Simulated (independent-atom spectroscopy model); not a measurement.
X-ray reflectivity of TiO₂ / SiC

Model calculation of the specular X-ray reflectivity by Parratt recursion with Névot-Croce roughness and Henke factors; no beam divergence or background; θ is the grazing angle of incidence, not 2θ. Photon energy 10000 eV; layers from the top.

```
layer  density (g/cm³)  thickness (nm)  roughness of its top (nm)
 TiO₂             4.14            5.84                       0.87
  SiC             3.21       substrate                       0.92
```

```csv
θ (°),log₁₀ R
0.1,-0.01
0.15,-0.02
0.2,-0.06
0.25,-0.84
0.3,-1.26
0.35,-1.61
0.4,-1.93
0.45,-2.26
0.5,-2.60
0.55,-2.93
0.6,-3.25
0.65,-3.52
0.7,-3.70
0.75,-3.82
0.8,-3.93
0.85,-4.05
0.9,-4.20
0.95,-4.38
1,-4.59
1.05,-4.82
1.1,-5.08
1.15,-5.36
1.2,-5.62
1.25,-5.83
1.3,-6.01
1.35,-6.15
1.4,-6.28
1.45,-6.43
1.5,-6.61
1.55,-6.81
1.6,-7.05
1.65,-7.31
1.7,-7.59
1.75,-7.87
1.8,-8.15
1.85,-8.40
1.9,-8.62
1.95,-8.82
```

The reflectivity stays below one half from 0.25° on. Away from its ends the grid shows no minima deeper than 0.02 in log₁₀ R, and log₁₀ R is -8.8 at 1.95°.
